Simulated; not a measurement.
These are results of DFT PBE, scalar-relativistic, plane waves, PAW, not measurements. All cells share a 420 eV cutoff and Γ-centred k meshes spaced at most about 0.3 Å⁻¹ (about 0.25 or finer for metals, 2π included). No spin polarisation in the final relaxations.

Temperature and zero-point effects are left out. All come from trial cells, and lower structures may exist.

**Question.** Order these relaxed structures of TaMoW by energy, lowest first, with the energy over the lowest of them.
A.

Space group P3m1 (No. 156). a = 4.534 Å, b = 4.534 Å, c = 2.797 Å, α = 90.00°, β = 90.00°, γ = 120.00°
```
atom  site  symmetry       x       y       z
  Ta    1b       3m. 0.3333  0.6667  0.4934
  Mo    1c       3m. 0.6667  0.3333  0.1615
   W    1a       3m. 0.0000  0.0000  0.8452
```

B.

Space group I4/mmm (No. 139). a = 4.391 Å, b = 4.391 Å, c = 12.270 Å, α = 90.00°, β = 90.00°, γ = 90.00°
| atom | site | symmetry | x | y | z |
| --- | --- | --- | --- | --- | --- |
| Ta | 4c | mmm. | 0.0000 | 0.5000 | 0.0000 |
| Mo | 4d | -4m2 | 0.0000 | 0.5000 | 0.2500 |
| W | 4e | 4mm | 0.5000 | 0.5000 | 0.1335 |

C.

Space group P4mm (No. 99). a = 3.061 Å, b = 3.061 Å, c = 5.951 Å, α = 90.00°, β = 90.00°, γ = 90.00°
| atom | site | symmetry | x | y | z |
| --- | --- | --- | --- | --- | --- |
| Ta | 1b | 4mm | 0.5000 | 0.5000 | 0.3276 |
| Mo | 1a | 4mm | 0.0000 | 0.0000 | 0.0328 |
| W | 1b | 4mm | 0.5000 | 0.5000 | 0.7734 |

**Answer.** A (0 meV/atom), C (851 meV/atom), B (892 meV/atom). Forms: A P3m1; C P4mm; B I4/mmm. Counting all near atoms (those within 1.25 times the shortest distance at each site; a plus sign parts nearer from farther groups): A has Ta 8+6, Mo 8+6, W 8+6; C has Ta 10, Mo 12, W 5+5; B has Ta 4+6, Mo 4+6, W 8.

These runs have no spin–orbit coupling, which can matter for Ta and W. Cells relaxed within their symmetry can be saddle points. Some structure types and database cells were kept out of the candidates from the start, so a known form may be missing.

Run times: 3 of the runs behind this (PBE cell relaxation; inputs of 3 to 6 atoms) took 3.5 to 4.3 min of wall time each, on one thread of AMD EPYC 7R43 (Zen 3). Launch command: `dft run input.yaml --threads 1 --pin off --max-ram 2560MiB --backend cpu --events-out ev --progress --plain --runs-dir out`. The hosts were shared with other jobs. The program was a development build.
